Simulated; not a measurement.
LiF (rock salt, Fm-3m), the unnamed program at the PBEsol level (PAW). The conduction-band minimum lies at Γ, with 1 equivalent valley. Second derivatives d²E/dk² of the lowest band at one valley (eV·Å²), along Cartesian directions:

```
direction  d²E/dk²
---------  -------
[100]        8.610
[010]        8.610
[001]        8.610
[110]        8.609
[101]        8.609
[011]        8.609
```

### Question
Find the principal effective masses, the density-of-states mass and the conductivity mass.

### Answer
Off-diagonal terms follow from H_xy = H[110] − (H_xx + H_yy)/2, and m*/mₑ = 7.620 eV·Å² over each eigenvalue: 0.88, 0.88, 0.89. One valley's DOS mass (m₁m₂m₃)^(1/3) = 0.89, conductivity mass 3/(Σ 1/mᵢ) = 0.89 mₑ.

### Question
What effective density of states Nc follows at 300 K for parabolic valleys?

### Answer
Nc = 2.509e19 × 1 × (0.89)^(3/2) ≈ 2.1e19 cm⁻³.

The cell was relaxed with PBEsol under the symmetry of its start.

Potentials: the earlier of the program's two PAW sets. The files were generated under PBE; for other functionals the program regenerates the frozen cores, and for LDA and PBEsol the local potential too.

Edges and masses are those of Kohn–Sham bands, whose gap is no quasiparticle gap.
